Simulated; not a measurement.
GaP in space group P4_2/mmc (No. 131; Ga on 2c, P on 2e) at seven volumes, PBE in a plane-wave PAW code, shape and atoms relaxed at each. One row is withheld.

| V (Å³/atom) | P (GPa) |
|---|---|
| 19.474 | 5.90 |
| 20.116 | ? |
| 20.758 | 1.87 |
| 21.400 | 0.11 |
| 22.042 | -1.15 |
| 22.684 | -2.40 |
| 23.326 | -3.40 |

Task: Fit the shown pressures and predict the withheld one.

Result: P = (3/2)B₀(x^(7/2) − x^(5/2))[1 + (3/4)(B′ − 4)(x − 1)] with x = (V₀/V)^(2/3). Least squares on the six rows gives V₀ = 21.484 Å³/atom, B₀ = 49.1 GPa, B′ = 4.13. At V = 20.116, x = 1.0448 and P = 3.70 GPa. The run itself gave 3.96 GPa.

The cell is a constructed one: a structure type filled with these elements; neither database checked (COD, Materials Project) lists it. It is not the phase usual at ambient conditions (space group No. 216). The cell was relaxed with PBE under the symmetry of its start; whether a distortion lowers the energy is not shown. Scalar-relativistic: spin–orbit coupling is off unless named, which matters more the heavier the elements.

Potentials: the later of the program's two PAW sets.
